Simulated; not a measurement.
An unnamed-code run. Input:

Unnamed-code input:
```yaml
crystal:
  lattice:
    - [0.0, 2.4376092639, 2.4376092639]
    - [2.4376092639, 0.0, 2.4376092639]
    - [2.4376092639, 2.4376092639, 0.0]
  atoms:
    - { symbol: Pb, position: [0.0, 0.0, 0.0] }
kpoints:
  mp_grid: { grid: [14, 14, 14] }
basis: { xc_grid: 2 }
hamiltonian:
  xc: lda
  pseudopotentials: { kind: paw }
scf:
  occupations: { method: gaussian, width: 0.1 }
relax:
  f_tol: 0.01
  max_steps: 60
  cell: { stress_tol: 0.008 }
output: { eigenvalues: true }
```

Output (shortened):

```
Relaxation: its limit of steps is 60 (relax.max_steps)
Pseudopotentials: kind: paw
Pseudopotential: Pb, paw, valence charge 14
Functional definition: SPW92
Crystal: 1 atoms, lattice volume = 28.968 Å³
Basis set: ecut = 420 eV, 537 PW (Γ), exchange–correlation on 48×48×48 points (8 copies of the dense FFT grid, shifted against one another)
Bands: 11, of which v1, the nominal top of the filled ones, is band 7 counted from 1 (6 counted from 0)
Symmetry: 48 space group operations
Space group: Fm-3m (ITA 225), of the structure as read, at distance tolerance 3.1e-5 Å
k-points: 104 of 2744
PAW frozen core: Pb, regenerated for the run's functional, and the local potential with it
Initial wavefunctions: pseudopotential atomic-orbital guess
Eigensolver: davidson
Functional: x = slater, c = lda
SCF iter   1: F=—  HF=-11602.361061 eV  |F-HF|=—  |Δ(HF+E_count)|=         —  Δρ=5.15e-3  dr2=4.08e-3  ethr=1.77e-3  ⟨swp⟩=5.7  Hψ=7613  notcnv=0
all-band conjugate gradients solve this SCF's bands
preconditioner: auto → none
SCF iter   2: F=—  HF=-11602.359746 eV  |F-HF|=—  |Δ(HF+E_count)|=   1.31e-3  Δρ=2.89e-3  dr2=1.32e-3  ethr=2.92e-5  ⟨swp⟩=1.0  Hψ=1980  notcnv=0
SCF iter   3: F=—  HF=-11602.359334 eV  |F-HF|=—  |Δ(HF+E_count)|=   4.11e-4  Δρ=6.17e-4  dr2=9.60e-5  ethr=9.42e-6  ⟨swp⟩=2.1  Hψ=1728  notcnv=0
SCF iter   4: F=—  HF=-11602.359302 eV  |F-HF|=—  |Δ(HF+E_count)|=   3.29e-5  Δρ=1.24e-4  dr2=4.87e-6  ethr=6.86e-7  ⟨swp⟩=2.0  Hψ=1823  notcnv=0
SCF iter   5: F=—  HF=-11602.359300 eV  |F-HF|=—  |Δ(HF+E_count)|=   1.73e-6  Δρ=5.98e-5  dr2=1.06e-6  ethr=3.48e-8  ⟨swp⟩=2.3  Hψ=1831  notcnv=0
SCF iter   6: F=-11602.359299 eV  HF=-11602.359299 eV  |F-HF|=2.93e-8  |Δ(HF+E_count)|=   5.60e-7  Δρ=9.63e-6  dr2=2.61e-8  ethr=7.14e-10  ⟨swp⟩=5.3  Hψ=6231  notcnv=0
SCF 1 converged in 6 iterations: F = -11602.359299 eV  dr2 = 2.61e-8
relax step   1: F+E_penalty+E_count = -11602.35929927 eV  Δ(F+E_penalty+E_count) = +0.000e0 eV  max|allowed force component| = 0.000e0 eV/Å  Δτ_max = 0.0000 Å  P = +0.207 GPa  Ω = 28.968 Å³  (6 SCF iters, dr2 threshold 1.00e-7 eV, accepted)
density extrapolation: transplant  |δρ|_rms = 6.305e-3 e/Å³  SAD shift = 3.365e-3 e/Å³
Crystal: 1 atoms, lattice volume = 29.103 Å³
Initial density: handed on by an earlier stage of this run
Initial wavefunctions: those handed on with the density
iter 1 solved again at ethr=3.74e-9 eV; its pass at ethr=3.10e-3 eV (dr2=5.24e-7 eV) is discarded
SCF iter   1: F=—  HF=-11602.359353 eV  |F-HF|=—  |Δ(HF+E_count)|=         —  Δρ=7.66e-5  dr2=1.66e-6  ethr=3.74e-9  ⟨swp⟩=3.5  Hψ=10511  notcnv=0
preconditioner: auto → none
SCF iter   2: F=—  HF=-11602.359352 eV  |F-HF|=—  |Δ(HF+E_count)|=   5.17e-7  Δρ=2.81e-5  dr2=1.12e-7  ethr=3.74e-9  ⟨swp⟩=2.0  Hψ=1864  notcnv=0
SCF iter   3: F=-11602.359352 eV  HF=-11602.359352 eV  |F-HF|=1.18e-8  |Δ(HF+E_count)|=   4.43e-8  Δρ=1.24e-5  dr2=2.04e-8  ethr=5.33e-10  ⟨swp⟩=5.3  Hψ=4924  notcnv=0
SCF 2 converged in 3 iterations: F = -11602.359352 eV  dr2 = 2.04e-8
relax step   2: F+E_penalty+E_count = -11602.35935205 eV  Δ(F+E_penalty+E_count) = -5.278e-5 eV  max|allowed force component| = 0.000e0 eV/Å  Δτ_max = 0.0000 Å  P = -0.040 GPa  Ω = 29.103 Å³  energy of the carried Pulay correction = -1.719e-5 eV  (3 SCF iters, dr2 threshold 1.00e-7 eV, accepted)
density extrapolation: transplant  |δρ|_rms = 6.270e-3 e/Å³  SAD shift = 5.496e-4 e/Å³
Crystal: 1 atoms, lattice volume = 29.081 Å³
iter 1 solved again at ethr=1.60e-10 eV; its pass at ethr=3.10e-3 eV (dr2=2.23e-8 eV) is discarded
SCF iter   1: F=—  HF=-11602.359358 eV  |F-HF|=—  |Δ(HF+E_count)|=         —  Δρ=1.47e-5  dr2=5.16e-8  ethr=1.60e-10  ⟨swp⟩=3.2  Hψ=10482  notcnv=0
preconditioner: auto → none
SCF iter   2: F=-11602.359358 eV  HF=-11602.359358 eV  |F-HF|=2.24e-10  |Δ(HF+E_count)|=   2.18e-8  Δρ=1.98e-6  dr2=4.75e-10  ethr=2.92e-11  ⟨swp⟩=3.3  Hψ=5032  notcnv=0
SCF 3 converged in 2 iterations: F = -11602.359358 eV  dr2 = 4.75e-10
relax step   3: F+E_penalty+E_count = -11602.35935766 eV  Δ(F+E_penalty+E_count) = -5.609e-6 eV  max|allowed force component| = 0.000e0 eV/Å  Δτ_max = 0.0000 Å  P =  0.000 GPa  Ω = 29.081 Å³  energy of the carried Pulay correction = -1.439e-5 eV  (2 SCF iters, dr2 threshold 4.09e-9 eV, accepted)
Crystal: 1 atoms, lattice volume = 29.081 Å³
Initial wavefunctions: pseudopotential atomic-orbital guess (no wavefunctions were taken with the density)
iter 1 solved again at ethr=2.00e-7 eV; its pass at ethr=3.10e-3 eV (dr2=2.81e-5 eV) is discarded
SCF iter   1: F=—  HF=-11602.359371 eV  |F-HF|=—  |Δ(HF+E_count)|=         —  Δρ=6.53e-6  dr2=3.01e-9  ethr=2.00e-7  ⟨swp⟩=3.5  Hψ=11039  notcnv=0
preconditioner: auto → none
SCF iter   2: F=—  HF=-11602.359371 eV  |F-HF|=—  |Δ(HF+E_count)|=   3.30e-7  Δρ=2.93e-6  dr2=5.05e-10  ethr=2.15e-11  ⟨swp⟩=2.2  Hψ=1893  notcnv=0
SCF iter   3: F=—  HF=-11602.359371 eV  |F-HF|=—  |Δ(HF+E_count)|=  1.82e-12  Δρ=5.00e-7  dr2=1.86e-11  ethr=3.60e-12  ⟨swp⟩=1.0  Hψ=1144  notcnv=0
SCF iter   4: F=-11602.359371 eV  HF=-11602.359371 eV  |F-HF|=1.46e-11  |Δ(HF+E_count)|=  1.82e-12  Δρ=2.70e-8  dr2=1.59e-13  ethr=1.00e-12  ⟨swp⟩=4.7  Hψ=6140  notcnv=0
SCF 4 converged in 4 iterations: F = -11602.359371 eV  dr2 = 1.59e-13
relax step   4: F+E_penalty+E_count = -11602.35937092 eV  Δ(F+E_penalty+E_count) = -1.327e-5 eV  max|allowed force component| = 0.000e0 eV/Å  Δτ_max = 0.0000 Å  P =  0.000 GPa  Ω = 29.081 Å³  stress off target by 7.30e-5 GPa  SCF on the basis re-selected at this cell (its energy is not comparable with the rows above)  (4 SCF iters)
basis re-selected at this cell: Δ(F+E_penalty+E_count) = -1.327e-5 eV, ΔP = +0.000 GPa vs the last step
SCF converged after 4 iterations
Stability not checked (too_few_readings)
Free energy (F): -11602.359371 eV
Harris-Foulkes:  -11602.359371 eV  (|F-HF|=1.46e-11)
Internal energy: -11602.357359 eV  (E = F + TS)
E sigma→0 (E₀):  -11602.358365 eV
Entropy (-TS):   -0.002012 eV (-2.012 meV/atom)
Fermi energy:    11.272640 eV
--- Per-component energies (eV) ---
  E_band       = -32.660618
  E_kinetic    = 290.279947
  E_local      = -991.460105  (includes V_loc(G=0)·N_el)
  E_nonlocal   = 353.624023
  E_hartree    = 392.780637
  E_xc         = -219.684676
  E_vxc        = -134.219713  (∫ρ·V_xc dr)
  E_paw        = -10102.420128  (= ΣΔE_a)
  E_vpaw       = -336.446098  (= ΣTr[D̂ρ^β])
  E_aug_tail   = 0.000043  (compensation charges beyond the density's cutoff)
  E_ewald      = -1325.399387
  E_core_change = -0.077714  (= ΣΔE_core)
  E_smearing   = -0.002012  (= −TS)
  E_closure    = 0.000000  (closes the sum)
  Σ components = -11602.359371   (vs F -11602.359371, Δ=0.00e0)
  [band-id]    e_kinetic+e_local+e_nonlocal+2·e_hartree+e_vxc+e_vpaw+e_augmentation_tail = -32.660627   (vs E_band -32.660618, Δ=-9.27e-6)
--- Forces (eV/Å), atoms counted from 1 ---
  atom   1  Pb     0.00000000     0.00000000     0.00000000
  max |Σ_I F_I| component: 0.0 eV/Å
--- Stress (GPa, compression-positive) ---
       -0.000073       0.000000       0.000000
        0.000000      -0.000073       0.000000
        0.000000       0.000000      -0.000073
  P = ⅓ Tr σ = -0.0001 GPa (-0.001 kbar)
  The stress holds the Pulay correction. Without it, at fixed plane waves, as pw.x and ABINIT print it: P = -0.0204 GPa
  The stress includes an estimate of the error left by incomplete SCF convergence (largest component 0.0000 GPa).
--- Band table (eV; the first three rows and the last of 104) ---
  k-point 0: bands = ["-5.7781", "-5.7781", "-5.7781", "-5.6158", "-5.6158", "-0.8537", "18.8954", "18.8954", "18.8954", "21.0928", "23.1659"]
  k-point 1: bands = ["-5.7785", "-5.7696", "-5.7696", "-5.6164", "-5.6164", "-0.7514", "17.6794", "18.7684", "18.7684", "20.8967", "23.6391"]
  k-point 2: bands = ["-5.7806", "-5.7503", "-5.7503", "-5.6137", "-5.6137", "-0.4437", "15.4450", "18.4437", "18.4437", "20.6709", "24.2386"]
  k-point 103: bands = ["-5.7738", "-5.7712", "-5.6508", "-5.5572", "-5.4240", "4.5892", "9.2738", "10.3248", "11.5436", "21.7818", "22.5670"]
  band table: 11 of 11 bands, residual norms ≤ 1.0e-3 eV
--- Relaxed structure (3 steps of the walk, 3 accepted, 1 SCFs on fresh bases) ---
  F+E_penalty+E_count = -11602.35937092 eV   max|allowed force component| = 0.000e0 eV/Å   (the final SCF, on the basis selected at the relaxed cell)
to start a new deck from the relaxed geometry:
  cell:  # Å, volume = 29.0812 Å³
    - [0.0, 2.4407729964856273, 2.4407729964856273]
    - [2.4407729964856273, 0.0, 2.4407729964856273]
    - [2.4407729964856273, 2.4407729964856273, 0.0]
  atoms:
    - { symbol: Pb, position: [0.0, 0.0, 0.0] }
```

Cost: around 9 core-seconds (rough) on shared cores.

Symmetry was held in the LDA relaxation. Spin–orbit coupling is left out wherever it is not named.

Potentials: the later of the program's two PAW sets.

The unnamed code is a plane-wave DFT program.
